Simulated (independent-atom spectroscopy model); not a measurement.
# Sr₂GdCu₃Pb₂O₈: X-ray fluorescence

Material: Sr₂GdCu₃Pb₂O₈, density 7.456 g/cm³ (from a DFT-relaxed cell). Calculated with the Sherman equation for a thick sample under monochromatic light: primary fluorescence only, ideal detector. Only a fixed set of main lines is modelled (Kα, Kβ; from Sc Lℓ, Lη, Lα, Lβ1-4,6,15, Lγ1-3; from Gd Mα and Mβ, which are rough), and Siegbahn partners within 80 eV are merged at their weighted mean. Lines under 1 keV or 0.3 % are left out.

Conditions: 15 keV photons, incidence 45°, take-off 45° from the surface.

```csv
energy (keV),assignment,relative intensity,depth (μm)
2.347,"Pb Mα1,2",1.8,0.62
2.444,Pb Mβ,0.74,0.68
6.054,"Gd Lα1,2",6.7,2.7
6.687,Gd Lβ4,0.98,3.3
6.713,Gd Lβ1,5.0,3.3
6.832,Gd Lβ3,1.5,3.4
7.102,"Gd Lβ2,15",1.5,3.7
7.790,Gd Lγ1,1.0,3.8
8.041,"Cu Kα1,2",57.0,3.8
8.098,"Gd Lγ2,3",0.67,3.8
8.905,"Cu Kβ1,3",8.8,4.4
9.184,Pb Lℓ,4.7,3.8
10.450,Pb Lα2,11.2,4.8
10.551,Pb Lα1,100.0,4.8
12.142,Pb Lβ6,1.8,6.0
12.620,"Pb Lβ2,15",27.8,6.3
```

The depth is the 1/e sampling depth of each line in this geometry.

No peak is listed for Sr, O: its lines are not excited, lie outside the range or fall under the cut.
